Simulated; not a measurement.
A run. Input:

Input:
```yaml
crystal:
  lattice:
    - [4.8986991322, -2.8663672719, 0.0]
    - [4.8986991322, 2.8663672719, 0.0]
    - [0.0, 0.0, 5.3776821456]
  atoms:
    - { symbol: Ta, position: [0.670080828, 0.329919172, 0.5124221031] }
    - { symbol: Ta, position: [0.329919172, 0.670080828, 0.0124221031] }
    - { symbol: Zn, position: [0.3336133167, 0.0103093106, 0.5026259086] }
    - { symbol: Zn, position: [0.6663866833, 0.9896906894, 0.0026259086] }
    - { symbol: Zn, position: [0.9896906894, 0.6663866833, 0.5026259086] }
    - { symbol: Zn, position: [0.0103093106, 0.3336133167, 0.0026259086] }
    - { symbol: N, position: [0.3295584006, 0.9895890062, 0.1251555089] }
    - { symbol: N, position: [0.6704415994, 0.0104109938, 0.6251555089] }
    - { symbol: N, position: [0.0104109938, 0.6704415994, 0.1251555089] }
    - { symbol: N, position: [0.9895890062, 0.3295584006, 0.6251555089] }
    - { symbol: N, position: [0.6538074026, 0.3461925974, 0.1440150618] }
    - { symbol: N, position: [0.3461925974, 0.6538074026, 0.6440150618] }
kpoints:
  mp_grid: { grid: [6, 6, 5] }
hamiltonian:
  xc: r2scan
  pseudopotentials: { kind: paw }
scf:
  occupations: { method: gaussian, width: 0.01 }
relax:
  f_tol: 0.01
  max_steps: 60
  cell: { stress_tol: 0.015 }
output: { eigenvalues: true }
```

Output (shortened):

```
Pseudopotential: Ta, paw, valence charge 13
Pseudopotential: Zn, paw, valence charge 12
Pseudopotential: N, paw, valence charge 5
Functional definition: r2SCAN
Crystal: 12 atoms, lattice volume = 151.021 Å³
Basis set: ecut = 500 eV, 3845 PW (Γ), exchange–correlation on 180×180×160 points (64 copies of the dense FFT grid, shifted against one another)
Bands: 64, of which v1, the nominal top of the filled ones, is band 52 counted from 1 (51 counted from 0)
Symmetry: 4 space group operations
Space group: Cmc21 (ITA 36), of the structure as read, at distance tolerance 5.3e-5 Å
k-points: 39 of 180 (time reversal used)
SCF iter   1: F=—  HF=-35508.424622 eV  |F-HF|=—  |Δ(HF+E_count)|=         —  Δρ=1.89e-2  dr2=4.03e-1  dr2_τ=6.90e-1  ethr=1.77e-3  ⟨swp⟩=6.1  Hψ=10152  notcnv=0  defer=25
preconditioner: auto → Resta (q_TF=auto, 2.564 Å⁻¹)
SCF iter   2: F=—  HF=-35508.471730 eV  |F-HF|=—  |Δ(HF+E_count)|=   4.71e-2  Δρ=5.31e-3  dr2=2.90e-2  dr2_τ=5.90e-3  ethr=3.87e-4  ⟨swp⟩=2.6  Hψ=4658  notcnv=0  defer=249
SCF iter   3: F=—  HF=-35508.464701 eV  |F-HF|=—  |Δ(HF+E_count)|=   7.03e-3  Δρ=4.68e-3  dr2=1.95e-2  dr2_τ=8.38e-4  ethr=2.79e-5  ⟨swp⟩=2.1  Hψ=3952  notcnv=0  defer=249
SCF iter   4: F=—  HF=-35508.461809 eV  |F-HF|=—  |Δ(HF+E_count)|=   2.89e-3  Δρ=7.31e-4  dr2=6.11e-4  dr2_τ=1.56e-4  ethr=1.87e-5  ⟨swp⟩=2.0  Hψ=3782  notcnv=0  defer=249
SCF iter   5: F=—  HF=-35508.462097 eV  |F-HF|=—  |Δ(HF+E_count)|=   2.88e-4  Δρ=3.43e-4  dr2=1.29e-4  dr2_τ=8.02e-6  ethr=5.87e-7  ⟨swp⟩=2.4  Hψ=4218  notcnv=0  defer=249
SCF iter   6: F=—  HF=-35508.462178 eV  |F-HF|=—  |Δ(HF+E_count)|=   8.04e-5  Δρ=9.36e-5  dr2=1.35e-5  dr2_τ=2.37e-6  ethr=1.24e-7  ⟨swp⟩=2.0  Hψ=3833  notcnv=0  defer=249
SCF iter   7: F=—  HF=-35508.462055 eV  |F-HF|=—  |Δ(HF+E_count)|=   1.23e-4  Δρ=3.79e-5  dr2=2.26e-6  dr2_τ=4.13e-7  ethr=1.29e-8  ⟨swp⟩=2.0  Hψ=3962  notcnv=0  defer=249
SCF iter   8: F=—  HF=-35508.462056 eV  |F-HF|=—  |Δ(HF+E_count)|=   6.61e-7  Δρ=1.32e-5  dr2=2.33e-7  dr2_τ=1.62e-8  ethr=2.17e-9  ⟨swp⟩=2.0  Hψ=3970  notcnv=0  defer=249
SCF iter   9: F=-35508.462056 eV  HF=-35508.462056 eV  |F-HF|=9.75e-9  |Δ(HF+E_count)|=   1.01e-7  Δρ=3.71e-6  dr2=2.12e-8  dr2_τ=3.63e-9  ethr=9.62e-11  ⟨swp⟩=10.3  Hψ=11015  notcnv=0
SCF 1 converged in 9 iterations: F = -35508.462056 eV  dr2 = 2.12e-8
relax step   1: F+E_penalty+E_count = -35508.46205601 eV  Δ(F+E_penalty+E_count) = +0.000e0 eV  max|allowed force component| = 8.967e-3 eV/Å  Δτ_max = 0.0000 Å  P = -0.019 GPa  Ω = 151.021 Å³  (9 SCF iters, dr2 threshold 1.00e-7 eV, accepted)
Crystal: 12 atoms, lattice volume = 151.007 Å³
iter 1 solved again at ethr=6.24e-9 eV; its pass at ethr=3.10e-3 eV (dr2=6.49e-6 eV) is discarded
SCF iter   1: F=—  HF=-35508.462079 eV  |F-HF|=—  |Δ(HF+E_count)|=         —  Δρ=6.77e-5  dr2=6.55e-6  dr2_τ=2.20e-5  ethr=6.24e-9  ⟨swp⟩=2.0  Hψ=9438  notcnv=0
preconditioner: auto → Resta (q_TF=auto, 2.564 Å⁻¹)
SCF iter   2: F=—  HF=-35508.462084 eV  |F-HF|=—  |Δ(HF+E_count)|=   4.72e-6  Δρ=3.10e-5  dr2=8.85e-7  dr2_τ=1.24e-7  ethr=6.24e-9  ⟨swp⟩=2.0  Hψ=4126  notcnv=0
SCF iter   3: F=—  HF=-35508.462084 eV  |F-HF|=—  |Δ(HF+E_count)|=   1.61e-8  Δρ=9.86e-6  dr2=1.16e-7  dr2_τ=1.03e-8  ethr=8.51e-10  ⟨swp⟩=2.0  Hψ=4194  notcnv=0
SCF iter   4: F=—  HF=-35508.462084 eV  |F-HF|=—  |Δ(HF+E_count)|=   3.06e-8  Δρ=4.20e-6  dr2=1.76e-8  dr2_τ=1.66e-9  ethr=1.11e-10  ⟨swp⟩=2.0  Hψ=4028  notcnv=0
SCF iter   5: F=—  HF=-35508.462084 eV  |F-HF|=—  |Δ(HF+E_count)|=   3.69e-9  Δρ=1.71e-6  dr2=3.37e-9  dr2_τ=1.15e-10  ethr=1.69e-11  ⟨swp⟩=2.0  Hψ=3996  notcnv=0
SCF iter   6: F=-35508.462084 eV  HF=-35508.462084 eV  |F-HF|=2.76e-10  |Δ(HF+E_count)|=  4.51e-10  Δρ=6.98e-7  dr2=7.12e-10  dr2_τ=1.17e-10  ethr=2.25e-12  ⟨swp⟩=5.4  Hψ=9439  notcnv=0
SCF 2 converged in 6 iterations: F = -35508.462084 eV  dr2 = 7.12e-10
relax step   2: F+E_penalty+E_count = -35508.46208362 eV  Δ(F+E_penalty+E_count) = -2.761e-5 eV  max|allowed force component| = 4.672e-3 eV/Å  Δτ_max = 0.0004 Å  P = -0.018 GPa  Ω = 151.007 Å³  energy of the carried Pulay correction = +6.451e-6 eV  (6 SCF …
Crystal: 12 atoms, lattice volume = 150.986 Å³
iter 1 solved again at ethr=1.04e-8 eV; its pass at ethr=3.10e-3 eV (dr2=1.08e-5 eV) is discarded
SCF iter   1: F=—  HF=-35508.462213 eV  |F-HF|=—  |Δ(HF+E_count)|=         —  Δρ=9.93e-5  dr2=1.10e-5  dr2_τ=4.58e-5  ethr=1.04e-8  ⟨swp⟩=2.0  Hψ=9438  notcnv=0
preconditioner: auto → Resta (q_TF=auto, 2.564 Å⁻¹)
SCF iter   2: F=—  HF=-35508.462224 eV  |F-HF|=—  |Δ(HF+E_count)|=   1.06e-5  Δρ=4.68e-5  dr2=1.85e-6  dr2_τ=1.66e-7  ethr=1.04e-8  ⟨swp⟩=2.0  Hψ=4191  notcnv=0
SCF iter   3: F=—  HF=-35508.462107 eV  |F-HF|=—  |Δ(HF+E_count)|=   1.16e-4  Δρ=1.25e-5  dr2=1.64e-7  dr2_τ=1.46e-8  ethr=1.78e-9  ⟨swp⟩=2.0  Hψ=3882  notcnv=0
SCF iter   4: F=—  HF=-35508.462107 eV  |F-HF|=—  |Δ(HF+E_count)|=   7.24e-8  Δρ=4.67e-6  dr2=2.99e-8  dr2_τ=4.68e-9  ethr=1.58e-10  ⟨swp⟩=2.0  Hψ=4208  notcnv=0
SCF iter   5: F=—  HF=-35508.462107 eV  |F-HF|=—  |Δ(HF+E_count)|=  5.97e-10  Δρ=1.69e-6  dr2=3.98e-9  dr2_τ=4.85e-10  ethr=2.88e-11  ⟨swp⟩=2.0  Hψ=4207  notcnv=0
SCF iter   6: F=-35508.462107 eV  HF=-35508.462107 eV  |F-HF|=6.91e-10  |Δ(HF+E_count)|=  8.44e-10  Δρ=7.20e-7  dr2=6.20e-10  dr2_τ=2.95e-11  ethr=2.23e-12  ⟨swp⟩=5.2  Hψ=9398  notcnv=0
SCF 3 converged in 6 iterations: F = -35508.462107 eV  dr2 = 6.20e-10
relax step   3: F+E_penalty+E_count = -35508.46210725 eV  Δ(F+E_penalty+E_count) = -2.363e-5 eV  max|allowed force component| = 2.020e-3 eV/Å  Δτ_max = 0.0006 Å  P = +0.003 GPa  Ω = 150.986 Å³  energy of the carried Pulay correction = +1.607e-5 eV  (6 SCF …
Crystal: 12 atoms, lattice volume = 150.986 Å³
iter 1 solved again at ethr=1.09e-7 eV; its pass at ethr=3.10e-3 eV (dr2=1.13e-4 eV) is discarded
SCF iter   1: F=—  HF=-35508.462211 eV  |F-HF|=—  |Δ(HF+E_count)|=         —  Δρ=8.35e-7  dr2=4.31e-10  dr2_τ=2.75e-10  ethr=1.09e-7  ⟨swp⟩=3.7  Hψ=17789  notcnv=0
preconditioner: auto → Resta (q_TF=auto, 2.564 Å⁻¹)
SCF iter   2: F=—  HF=-35508.462092 eV  |F-HF|=—  |Δ(HF+E_count)|=   1.19e-4  Δρ=7.39e-7  dr2=4.04e-10  dr2_τ=1.08e-10  ethr=1.00e-12  ⟨swp⟩=3.4  Hψ=6755  notcnv=0
SCF iter   3: F=—  HF=-35508.462092 eV  |F-HF|=—  |Δ(HF+E_count)|=  2.18e-11  Δρ=3.68e-7  dr2=1.08e-10  dr2_τ=1.17e-11  ethr=1.00e-12  ⟨swp⟩=3.0  Hψ=4058  notcnv=0
SCF iter   4: F=—  HF=-35508.462092 eV  |F-HF|=—  |Δ(HF+E_count)|=  7.28e-11  Δρ=1.11e-7  dr2=1.60e-11  dr2_τ=4.65e-12  ethr=1.00e-12  ⟨swp⟩=1.0  Hψ=2496  notcnv=0
SCF iter   5: F=-35508.462092 eV  HF=-35508.462092 eV  |F-HF|=1.46e-11  |Δ(HF+E_count)|=  1.46e-11  Δρ=4.36e-8  dr2=2.36e-12  dr2_τ=3.81e-13  ethr=1.00e-12  ⟨swp⟩=5.8  Hψ=11029  notcnv=0
SCF 4 converged in 5 iterations: F = -35508.462092 eV  dr2 = 2.36e-12
relax step   4: F+E_penalty+E_count = -35508.46209178 eV  Δ(F+E_penalty+E_count) = +1.547e-5 eV  max|allowed force component| = 2.013e-3 eV/Å  Δτ_max = 0.0000 Å  P = +0.003 GPa  Ω = 150.986 Å³  stress off target by 7.78e-3 GPa  SCF on the basis re-selected at …
basis re-selected at this cell: Δ(F+E_penalty+E_count) = +1.547e-5 eV, ΔP =  0.000 GPa vs the last step
the relaxation is at rest under the 4 symmetry operations that the run kept from its start: a minimum is not shown …
SCF converged after 5 iterations
Stability not checked: this state was not tested for a lower state beside it, because too few of the mixer's solves of this state at the end of the SCF gave a …
Free energy (F): -35508.462092 eV
Harris-Foulkes:  -35508.462092 eV  (|F-HF|=1.46e-11)
Internal energy: -35508.462092 eV  (E = F + TS)
E sigma→0 (E₀):  -35508.462092 eV
Fermi energy:    10.940269 eV
--- Per-component energies (eV) ---
  E_band       = -174.661701
  E_kinetic    = 2036.337456
  E_local      = -9313.523537  (includes V_loc(G=0)·N_el)
  E_nonlocal   = 2783.751079
  E_hartree    = 3713.395994
  E_xc         = -1260.122167
  E_vxc        = -1161.641983  (∫ρ·V_xc dr)
  E_paw        = -25025.324957  (= ΣΔE_a)
  E_vpaw       = -2009.294291  (= ΣTr[D̂ρ^β])
  E_aug_tail   = 0.000013  (compensation charges beyond the density's cutoff)
  E_vtau       = 62.917630  (kinetic-family band-sum trace: ∫τ·v_τ [+ j·A + Jᵃ·Aᵃ] dr)
  E_ewald      = -8440.555551
  E_core_change = -2.420423  (= ΣΔE_core)
  E_smearing   =  0.000000  (= −TS)
  E_closure    = 0.000000  (closes the sum)
  Σ components = -35508.462092   (vs F -35508.462092, Δ=0.00e0)
  [band-id]    e_kinetic+e_local+e_nonlocal+2·e_hartree+e_vxc+e_vpaw+e_augmentation_tail+e_vtau = -174.661643   (vs E_band -174.661701, Δ=5.79e-5)
--- Forces (eV/Å), atoms counted from 1 ---
  atom   1  Ta     0.00000000     0.00201316    -0.00093224
  atom   2  Ta     0.00000000    -0.00201316    -0.00093224
  atom   3  Zn     0.00049919     0.00054631     0.00093214
  atom   4  Zn    -0.00049919    -0.00054631     0.00093214
  atom   5  Zn    -0.00049919     0.00054631     0.00093214
  atom   6  Zn     0.00049919    -0.00054631     0.00093214
  atom   7  N     -0.00021802     0.00040823    -0.00084157
  atom   8  N      0.00021802    -0.00040823    -0.00084157
  atom   9  N      0.00021802     0.00040823    -0.00084157
  atom  10  N     -0.00021802    -0.00040823    -0.00084157
  atom  11  N      0.00000000     0.00165275     0.00071635
  atom  12  N      0.00000000    -0.00165275     0.00071635
  max |Σ_I F_I| component: 6.95e-5 eV/Å
--- Stress (GPa, compression-positive) ---
        0.007784       0.000000       0.000000
        0.000000      -0.000871       0.000000
        0.000000       0.000000       0.001183
  P = ⅓ Tr σ = 0.0027 GPa (0.027 kbar)
--- Band table (eV; the first three rows and the last of 39) ---
  k-point 0: bands = ["-59.3407", "-59.3314", "-25.5029", "-25.4297", "-25.3479", "-25.3393", "-25.3269", "-25.3096", "-5.7555", "-4.5748", "-4.2866", "-4.2356", "-4.0282", "-4.0140", "3.5774", "3.6342", "3.6687", "3.7291", "3.7875", "3.8672", "3.8997", …
  k-point 1: bands = ["-59.3399", "-59.3323", "-25.4995", "-25.4409", "-25.3459", "-25.3332", "-25.3289", "-25.3085", "-5.6346", "-4.6529", "-4.2711", "-4.2549", "-4.0204", "-4.0089", "3.6103", "3.6299", "3.6824", "3.7324", "3.8100", "3.8330", "3.8604", …
  k-point 2: bands = ["-59.3375", "-59.3347", "-25.4871", "-25.4650", "-25.3406", "-25.3341", "-25.3203", "-25.3106", "-5.3179", "-4.9326", "-4.2512", "-4.2480", "-4.0063", "-4.0019", "3.5728", "3.6388", "3.6912", "3.7209", "3.7248", "3.7561", "3.8430", …
  k-point 38: bands = ["-59.3375", "-59.3347", "-25.4872", "-25.4652", "-25.3414", "-25.3345", "-25.3203", "-25.3105", "-4.9236", "-4.6626", "-4.4687", "-4.2626", "-4.2437", "-4.1604", "3.4284", "3.4532", "3.4743", "3.5441", "3.6323", "3.6442", "3.8663", …
--- Relaxed structure (3 steps of the walk, 3 accepted, 1 SCFs on fresh bases) ---
  F+E_penalty+E_count = -35508.46209178 eV   max|allowed force component| = 2.013e-3 eV/Å   (the final SCF, on the basis selected at the relaxed cell)
  cell:  # Å, volume = 150.9859 Å³
    - [4.898436865339168, -2.866509015472843, 0.0]
    - [4.898436865339168, 2.866509015472843, 0.0]
    - [0.0, 0.0, 5.376447816699086]
  atoms:
    - { symbol: Ta, position: [0.6701437304351368, 0.3298562695648631, 0.5124703929207919] }
    - { symbol: Ta, position: [0.3298562695648631, 0.6701437304351368, 0.012470392920791938] }
    - { symbol: Zn, position: [0.3336780579842159, 0.010420013337562511, 0.5026813465476748] }
    - { symbol: Zn, position: [0.6663219420157838, 0.9895799866624373, 0.002681346547674847] }
    - { symbol: Zn, position: [0.9895799866624373, 0.6663219420157838, 0.5026813465476748] }
    - { symbol: Zn, position: [0.010420013337562511, 0.3336780579842159, 0.002681346547674847] }
    - { symbol: N, position: [0.32947809224135444, 0.9897478936236705, 0.12509792112246712] }
    - { symbol: N, position: [0.6705219077586454, 0.01025210637632934, 0.6250979211224671] }
    - { symbol: N, position: [0.01025210637632934, 0.6705219077586454, 0.12509792112246712] }
    - { symbol: N, position: [0.9897478936236705, 0.32947809224135444, 0.6250979211224671] }
    - { symbol: N, position: [0.6537864325982633, 0.3462135674017366, 0.1439710716389241] }
    - { symbol: N, position: [0.3462135674017366, 0.6537864325982633, 0.6439710716389241] }
```

Cost: roughly 4 core-minutes on shared cores.

Space group Cmc2_1. The workflow started from a Materials Project entry (that database holds measured and hypothetical structures alike); the Crystallography Open Database copy checked does not list it. With Ta and Zn taken as one species the cell has the higher symmetry P6_3mc, so it may be an ordered model of a mixed-site phase. Its standing as an ambient phase is unchecked. Symmetry was held in the r²SCAN relaxation; whether a distortion lowers the energy is not shown. The run is not spin-polarised. Spin–orbit coupling is left out wherever it is not named.

Potentials: the later of the program's two PAW sets.

The program is a plane-wave DFT code.
